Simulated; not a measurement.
In LDA (plane waves, PAW), Te₂W in the hexagonal phase (P6_3/mmc; Te on 4f, W on 2c) relaxes to a = 3.475 Å, c = 13.832 Å. Te has 3 nearest neighbours from 2.70 Å (trigonal pyramidal); W has 6 nearest neighbours from 2.70 Å (trigonal prismatic). Against the elements it lies at -0.098 eV/atom, with no fitted shifts.

The Kohn–Sham gap is 0.74 eV (indirect). The valence maximum lies at K and the conduction minimum on the K–Γ line, 42 % of the way from K (6 equivalent valleys). The screened hybrid HSE06 puts the gap at 1.12 eV. Gap from LDA with spin–orbit coupling: 0.60 eV. The electron mass is 0.32, 0.36, 0.51 mₑ (principal values). The hole mass is 0.40, 0.40, 0.55 mₑ (principal values).

An equation-of-state fit gives a bulk modulus of 36.8 GPa. Perturbation theory gives ε∞ = 18.9 (xx = yy), 10.9 (zz). Born charges are Te +1.16, W -2.33 e. Bader charges are Te -0.28, W +0.56 e.

The first step of the workflow began from a Materials Project structure, measured or hypothetical; the Crystallography Open Database copy checked does not list it. COD files the formula under space group No. 31. Whether it is the stable phase at ambient conditions was not checked. The cell was relaxed with LDA under the symmetry of its start; its stability against distortions is not shown here. The run is not spin-polarised. A crystal of weakly bound layers computed without a dispersion correction: the cell and the soft elastic constants depend strongly on that. The references are the lowest solids computed at this level, not always the standard phases. Scalar-relativistic: spin–orbit coupling is off unless named, which matters more the heavier the elements.

Potentials: the later of the program's two PAW sets.
